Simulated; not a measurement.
ZrSi in space group Cmcm (No. 63; Zr on 4c, Si on 4c) at seven volumes, the unnamed program at the PBE level (PAW), shape and atoms relaxed at each. One row is withheld.

```
V (Å³/atom)  P (GPa)
-----------  -------
16.114             ?
16.645         10.00
17.176          4.61
17.708         -0.01
18.239         -3.96
18.770         -7.34
19.301        -10.23
```

### Question
Fit the shown pressures and predict the withheld one.

### Answer
P = (3/2)B₀(x^(7/2) − x^(5/2))[1 + (3/4)(B′ − 4)(x − 1)] with x = (V₀/V)^(2/3). Least squares on the six rows gives V₀ = 17.707 Å³/atom, B₀ = 142 GPa, B′ = 4.19. At V = 16.114, x = 1.0649 and P = 16.32 GPa. The run itself gave 16.29 GPa.

The workflow started from an entry of the Crystallography Open Database (COD), which files this formula under 2 space groups. Whether it is the stable phase at ambient conditions was not checked. The PBE relaxation kept the symmetry of its start; its stability against distortions is not shown here. The run is not spin-polarised.

Potentials: the later of the program's two PAW sets.
